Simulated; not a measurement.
An unnamed-code run. Input:

Unnamed-code input:
```yaml
crystal:
  lattice:
    - [5.0280631626, 0.0, 0.0]
    - [0.0, 5.0280631626, 0.0]
    - [0.0, 0.0, 7.0096698124]
  atoms:
    - { symbol: Si, position: [0.7019202574, 0.7019202574, 0.5] }
    - { symbol: Si, position: [0.7980797426, 0.2019202574, 0.75] }
    - { symbol: Si, position: [0.2980797426, 0.2980797426, 0.0] }
    - { symbol: Si, position: [0.2019202574, 0.7980797426, 0.25] }
    - { symbol: O, position: [0.8980435253, 0.760423067, 0.3216433333] }
    - { symbol: O, position: [0.739576933, 0.3980435253, 0.5716433333] }
    - { symbol: O, position: [0.1019564747, 0.239576933, 0.8216433333] }
    - { symbol: O, position: [0.260423067, 0.6019564747, 0.0716433333] }
    - { symbol: O, position: [0.3980435253, 0.739576933, 0.4283566667] }
    - { symbol: O, position: [0.239576933, 0.1019564747, 0.1783566667] }
    - { symbol: O, position: [0.6019564747, 0.260423067, 0.9283566667] }
    - { symbol: O, position: [0.760423067, 0.8980435253, 0.6783566667] }
kpoints:
  mp_grid: { grid: [6, 6, 4] }
  band_path:
    path:
      - [[0.0, 0.0, 0.0], [0.0, 0.5, 0.0], [0.5, 0.5, 0.0], [0.0, 0.0, 0.0], [0.0, 0.0, 0.5], [0.0, 0.5, 0.5], [0.5, 0.5, 0.5], [0.0, 0.0, 0.5]]  # Γ-X-M-Γ-Z-R-A-Z
      - [[0.0, 0.5, 0.0], [0.0, 0.5, 0.5]]  # X-R
      - [[0.5, 0.5, 0.0], [0.5, 0.5, 0.5]]  # M-A
      - [VBM, CBM]
    npoints: 12
basis: { xc_grid: 2 }
hamiltonian:
  xc: pbesol
  pseudopotentials: { paw: { folder: ./paw }, kind: paw }
scf:
  n_extra_bands: 24
  convergence: { dr2_threshold: 0.0000000001 }
  occupations: { method: fixed }
checkpoint: { write: static.run }
output:
  forces: true
  stress: true
  eigenvalues: true
  cutoff_correction: 700 eV
  dos:
    e_range: [-15.0, 12.0]
    de: 0.05
    nscf_kmesh: { grid: [9, 9, 6] }
    projected: { site_lists: { cell: [O, Si] } }
```

Output (shortened):

```
Pseudopotentials: kind: paw
Pseudopotential: Si, paw, valence charge 4
Pseudopotential: O, paw, valence charge 6
Functional definition: PBEsol
Crystal: 12 atoms, lattice volume = 177.214 Å³
Basis set: ecut = 420 eV, 3491 PW (Γ), exchange–correlation on 72×72×96 points (8 copies of the dense FFT grid, shifted against one another)
Bands: 56, of which v1, the nominal top of the filled ones, is band 32 counted from 1 (31 counted from 0)
Symmetry: 8 space group operations
Space group: P41212 (ITA 92), of the structure as read, at distance tolerance 5.6e-5 Å
k-points: 30 of 144 (time reversal used)
PAW frozen core: Si, regenerated for the run's functional, and the local potential with it
PAW frozen core: O, regenerated for the run's functional, and the local potential with it
Initial density: superposition of atomic densities (chi_scale 0.1, normalization cell, long waves kept (reshape's long-wave potential 0.00 eV rms))
Initial wavefunctions: pseudopotential atomic-orbital guess
Eigensolver: davidson
Functional: x = pbesol(κ = 0.804, μ = 0.12345679012345678), c = pbesol(β = 0.046)
SCF iter   1: F=—  HF=-6992.552835 eV  |F-HF|=—  |Δ(HF+E_count)|=         —  Δρ=1.15e-1  dr2=2.15e1  ethr=3.10e-3  ⟨swp⟩=4.7  Hψ=6443  notcnv=0  defer=643
all-band conjugate gradients solve this SCF's bands
preconditioner: auto → Resta (q_TF=auto, 2.302 Å⁻¹)
SCF iter   2: F=—  HF=-6986.646619 eV  |F-HF|=—  |Δ(HF+E_count)|=    5.91e0  Δρ=4.20e-2  dr2=1.19e0  ethr=3.10e-3  ⟨swp⟩=3.0  Hψ=3183  notcnv=0  defer=639
SCF iter   3: F=—  HF=-6986.503850 eV  |F-HF|=—  |Δ(HF+E_count)|=   1.43e-1  Δρ=1.90e-2  dr2=3.69e-1  ethr=1.87e-3  ⟨swp⟩=3.0  Hψ=1906  notcnv=0  defer=652
SCF iter   4: F=—  HF=-6986.500971 eV  |F-HF|=—  |Δ(HF+E_count)|=   2.88e-3  Δρ=1.44e-3  dr2=3.14e-3  ethr=5.77e-4  ⟨swp⟩=3.0  Hψ=2177  notcnv=0  defer=653
SCF iter   5: F=—  HF=-6986.508069 eV  |F-HF|=—  |Δ(HF+E_count)|=   7.10e-3  Δρ=2.79e-4  dr2=2.44e-4  ethr=4.91e-6  ⟨swp⟩=3.0  Hψ=2140  notcnv=0  defer=657
SCF iter   6: F=—  HF=-6986.508464 eV  |F-HF|=—  |Δ(HF+E_count)|=   3.95e-4  Δρ=8.31e-5  dr2=2.07e-5  ethr=3.81e-7  ⟨swp⟩=2.0  Hψ=1937  notcnv=0  defer=657
SCF iter   7: F=—  HF=-6986.508797 eV  |F-HF|=—  |Δ(HF+E_count)|=   3.33e-4  Δρ=1.22e-5  dr2=3.16e-7  ethr=3.23e-8  ⟨swp⟩=2.0  Hψ=2165  notcnv=0  defer=650
SCF iter   8: F=—  HF=-6986.508798 eV  |F-HF|=—  |Δ(HF+E_count)|=   1.42e-6  Δρ=2.83e-6  dr2=1.45e-8  ethr=4.93e-10  ⟨swp⟩=2.0  Hψ=2348  notcnv=0  defer=533
SCF iter  10: F=-6986.508798 eV  HF=-6986.508798 eV  |F-HF|=1.82e-11  |Δ(HF+E_count)|=  5.67e-10  Δρ=5.98e-8  dr2=4.78e-12  ethr=1.00e-12  ⟨swp⟩=17.3  Hψ=13359  notcnv=0
SCF 1 converged in 10 iterations: F = -6986.508798 eV  dr2 = 4.78e-12
NSCF: frozen V_eff on 40 k-points
NSCF: frozen V_eff on 40 k-points
NSCF: frozen V_eff on 40 k-points
NSCF: frozen V_eff on 13 k-points
NSCF: frozen V_eff on 5 k-points
NSCF: frozen V_eff on 5 k-points
NSCF: frozen V_eff on 5 k-points
NSCF: frozen V_eff on 5 k-points
NSCF: frozen V_eff on 124 k-points
NSCF: frozen V_eff on 60 k-points
SCF converged after 10 iterations
Free energy (F): -6986.508798 eV
Harris-Foulkes:  -6986.508798 eV  (|F-HF|=1.82e-11)
Internal energy: -6986.508798 eV  (E = F + TS)
E sigma→0 (E₀):  -6986.508798 eV
Estimated correction to a cutoff of 700 eV: -0.040727 eV
Fermi energy:    1.054139 eV
--- Per-component energies (eV) ---
  E_band       = -373.595583
  E_kinetic    = 1548.840528
  E_local      = -4536.656729  (includes V_loc(G=0)·N_el)
  E_nonlocal   = 510.240427
  E_hartree    = 1695.172145
  E_xc         = -792.838310
  E_vxc        = -921.542462  (∫ρ·V_xc dr)
  E_paw        = -3256.239527  (= ΣΔE_a)
  E_vpaw       = -364.828403  (= ΣTr[D̂ρ^β])
  E_aug_tail   = 0.006685  (compensation charges beyond the density's cutoff)
  E_ewald      = -2155.442563
  E_core_change = 0.408546  (= ΣΔE_core)
  E_smearing   =  0.000000  (= −TS)
  E_closure    =  0.000000  (closes the sum)
  Σ components = -6986.508798   (vs F -6986.508798, Δ=0.00e0)
  [band-id]    e_kinetic+e_local+e_nonlocal+2·e_hartree+e_vxc+e_vpaw+e_augmentation_tail = -373.595664   (vs E_band -373.595583, Δ=-8.16e-5)
--- Forces (eV/Å), atoms counted from 1 ---
  atom   1  Si     0.00005231     0.00005231     0.00000000
  atom   2  Si    -0.00005231     0.00005231     0.00000000
  atom   3  Si    -0.00005231    -0.00005231     0.00000000
  atom   4  Si     0.00005231    -0.00005231     0.00000000
  atom   5  O      0.00013141    -0.00004361     0.00085103
  atom   6  O      0.00004361     0.00013141     0.00085103
  atom   7  O     -0.00013141     0.00004361     0.00085103
  atom   8  O     -0.00004361    -0.00013141     0.00085103
  atom   9  O      0.00013141     0.00004361    -0.00085103
  atom  10  O      0.00004361    -0.00013141    -0.00085103
  atom  11  O     -0.00013141    -0.00004361    -0.00085103
  atom  12  O     -0.00004361     0.00013141    -0.00085103
  max |Σ_I F_I| component: 1.23e-17 eV/Å
--- Stress (GPa, compression-positive) ---
        0.007817       0.000000       0.000000
        0.000000       0.007817       0.000000
        0.000000       0.000000       0.001183
  P = ⅓ Tr σ = 0.0056 GPa (0.056 kbar)
  The stress holds the Pulay correction. Without it, at fixed plane waves, as pw.x and ABINIT print it: P = -0.3391 GPa
  The stress includes an estimate of the error left by incomplete SCF convergence (largest component 0.0000 GPa).
--- Band table (eV; the first three rows and the last of 30) ---
  k-point 0: bands = ["-18.2547", "-17.3627", "-17.3627", "-16.2007", "-16.1621", "-16.1601", "-16.1458", "-16.1458", "-8.4722", "-6.3492", "-6.3492", "-4.7231", "-4.6233", "-4.6233", "-4.1325", "-3.9776", "-1.8757", "-1.8633", "-1.8633", "-1.3118", "-1.2335", "-0.9623", "-0.7562", "-0.7024", "-0.7024", "-0.2428", "-0.2428", "-0.1620", "0.3789", "0.7690", "0.7690", "1.0541", "6.6275", "9.7243", "9.7243", "10.0428", "10.0428", "10.4971", "10.7673", "11.9567", "11.9698", "11.9698", "12.1652", "12.2874", "12.5871", "13.1174", "13.1174", "13.5348", "13.5348", "13.8790", "14.3859", "14.7257", "15.3216", "15.3216", "15.4879", "16.4522"]
  k-point 1: bands = ["-18.1924", "-17.7251", "-16.9636", "-16.3060", "-16.1592", "-16.1583", "-16.1486", "-16.1474", "-8.2950", "-7.1162", "-5.6418", "-4.8175", "-4.5940", "-4.5176", "-4.2346", "-4.0801", "-1.8312", "-1.8189", "-1.7472", "-1.2570", "-1.1652", "-0.9405", "-0.9128", "-0.7803", "-0.7425", "-0.6241", "-0.0313", "0.1994", "0.4244", "0.5806", "0.7345", "0.9414", "6.9691", "8.9631", "9.8617", "10.1815", "10.5451", "10.5626", "10.6166", "11.5965", "11.7118", "11.9733", "12.1469", "12.2683", "12.7535", "12.9278", "13.2963", "13.5420", "13.6328", "14.0313", "14.2375", "14.7005", "14.9442", "15.8651", "15.9403", "16.1252"]
  k-point 2: bands = ["-18.0107", "-18.0107", "-16.5860", "-16.5860", "-16.1538", "-16.1538", "-16.1529", "-16.1529", "-7.8075", "-7.8075", "-5.1153", "-5.1153", "-4.4390", "-4.4390", "-4.3079", "-4.3079", "-1.7777", "-1.7777", "-1.4510", "-1.4510", "-1.0075", "-1.0075", "-0.8584", "-0.8584", "-0.8520", "-0.8520", "0.2562", "0.2562", "0.5322", "0.5322", "0.6611", "0.6611", "7.8514", "7.8514", "10.3204", "10.3204", "10.4544", "10.4544", "11.2320", "11.2320", "11.3606", "11.3606", "12.3994", "12.3994", "12.8460", "12.8460", "13.1046", "13.1046", "14.2999", "14.2999", "14.5874", "14.5874", "15.0273", "15.0273", "16.3217", "16.3217"]
  k-point 29: bands = ["-17.3308", "-17.3308", "-17.3308", "-17.3308", "-16.2161", "-16.2161", "-16.2161", "-16.2161", "-6.3775", "-6.3775", "-6.3775", "-6.3775", "-4.0124", "-4.0124", "-4.0124", "-4.0124", "-1.9068", "-1.9068", "-1.9068", "-1.9068", "-1.1719", "-1.1719", "-1.1719", "-1.1719", "-0.2871", "-0.2871", "-0.2871", "-0.2871", "0.4243", "0.4243", "0.4243", "0.4243", "10.1230", "10.1230", "10.1230", "10.1230", "10.6791", "10.6791", "10.6791", "10.6791", "11.2068", "11.2068", "11.2068", "11.2068", "13.7421", "13.7421", "13.7421", "13.7421", "14.0100", "14.0100", "14.0100", "14.0100", "15.7137", "15.7137", "15.7137", "15.7137"]
  band table: 56 of 56 bands, residual norms ≤ 1.0e-3 eV
```

Cost: around 2.0 core-minutes (rough) on shared cores.

Space group P4_12_12. Symmetry was held in the PBEsol relaxation.

Potentials: the earlier of the program's two PAW sets. The files were generated under PBE; for other functionals the program regenerates the frozen cores, and for LDA and PBEsol the local potential too.

The unnamed code is a plane-wave DFT program.
